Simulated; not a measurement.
TaGe2P4:
```yaml
crystal:
  lattice:
    - [3.58982, 0.00000, 0.00000]
    - [-1.79491, 3.10887, 0.00000]
    - [0.00000, 0.00000, 45.00000]
  atoms:
    - { symbol: P, position: [0.33333, 0.66667, 0.39401] }
    - { symbol: Ge, position: [0.66667, 0.33333, 0.41709] }
    - { symbol: P, position: [0.66667, 0.33333, 0.46833] }
    - { symbol: Ta, position: [0.00000, 0.00000, 0.50000] }
    - { symbol: P, position: [0.66667, 0.33333, 0.53167] }
    - { symbol: Ge, position: [0.66667, 0.33333, 0.58291] }
    - { symbol: P, position: [0.33333, 0.66667, 0.60599] }
```
Free-standing layer in the xy plane with vacuum along z and no interaction between images.

Relaxed with r²SCAN+D4.

Question: All from the unnamed program at the r²SCAN+D4 level (PAW), unless another level is named. Give the electronic character.

Answer: metallic.

Question: And the work function?

Answer: 5.42 eV.

Space group P-6m2 (MA2Z4 (prismatic core, outer Z over the empty site)-type). The layer was typed in or built on a layer type; whether it exists free-standing was not checked. The r²SCAN+D4 relaxation kept the symmetry of its start; its stability against distortions is not shown here. The workflow began spin-polarised and lost its moments. The cell computed holds one magnetic atom, so no antiferromagnetic order was within reach. Scalar-relativistic: spin–orbit coupling is off unless named, which matters more the heavier the elements.

Potentials: the later of the program's two PAW sets.
